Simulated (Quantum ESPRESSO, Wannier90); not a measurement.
**Wannierisation of Li$_{3}$P (P6₃/mmc)**

```xyz
8
Lattice="4.2193 0.0000 0.0000 -2.1096 3.6540 0.0000 0.0000 0.0000 7.5471" Properties=species:S:1:pos:R:3 pbc="T T T"
Li     0.0000     0.0000     1.8868
Li     0.0000     0.0000    -1.8868
Li     2.1096    -1.2180    -3.1426
Li    -2.1096     1.2180     3.1426
Li    -2.1096     1.2180     0.6309
Li     2.1096    -1.2180    -0.6309
P      2.1096    -1.2180     1.8868
P     -2.1096     1.2180    -1.8868
```

Materials Project entry mp-736; symmetrised, unrelaxed at this level. COD (Crystallography Open Database) has an entry of this formula and space group (matched by these alone). Level: PBEsol, no spin polarisation, no spin-orbit coupling; pw.x of Quantum ESPRESSO at 60 Ry with PseudoDojo potentials, 4×4×4 k-points, Wannier90. Density: 12×12×4 mesh, Gaussian smearing 0.01 Ry.

A tight-binding model is made by disentanglement and projection with no localisation steps (num_iter = 0), so the 32 orbitals stay atom-like: hydrogen-like Li: s;p; P: s;p, axes along x, y, z; frozen window up to 2.12 eV relative to the valence-band maximum. It follows pw.x to 30 meV rms for states up to 1.6 eV relative to the valence-band maximum. Matrix elements depend on this choice of orbitals and windows.

The 20 largest hoppings ⟨m,0|H|n,R⟩ between different sites (one of each Hermitian pair; signs follow the real orbitals' lobes; the list may end inside a set of equal values):

```
m            n      R  distance of the centres (Å)  t (eV)
------  ------  -----  ---------------------------  ------
P7 pz   Li3 pz  0 0 1                         2.48   2.948
P7 pz   Li6 pz  0 0 0                         2.48   2.948
Li4 pz   P8 pz  0 0 1                         2.48   2.948
P8 pz   Li5 pz  0 0 0                         2.48   2.948
P8 py   Li2 py  0 1 0                         2.51   2.884
Li1 py   P7 py  0 1 0                         2.51   2.884
Li6 pz  Li3 pz  0 0 0                         2.60   2.543
Li5 pz  Li4 pz  0 0 0                         2.60   2.543
P8 s    Li2 py  0 1 0                         2.38   2.304
Li1 py    P7 s  0 1 0                         2.38  -2.304
Li2 px   P8 px  1 0 0                         2.47   2.052
P8 px   Li2 px  0 0 0                         2.47   2.052
P7 px   Li1 px  1 0 0                         2.47   2.052
P7 px   Li1 px  0 0 0                         2.47   2.052
P7 s    Li1 px  0 0 0                         2.41  -1.995
P8 s    Li2 px  0 0 0                         2.41   1.995
Li2 px    P8 s  1 0 0                         2.41  -1.995
P7 s    Li1 px  1 0 0                         2.41   1.995
P7 s    Li6 pz  0 0 0                         2.48  -1.990
P7 s    Li3 pz  0 0 1                         2.48   1.990
```
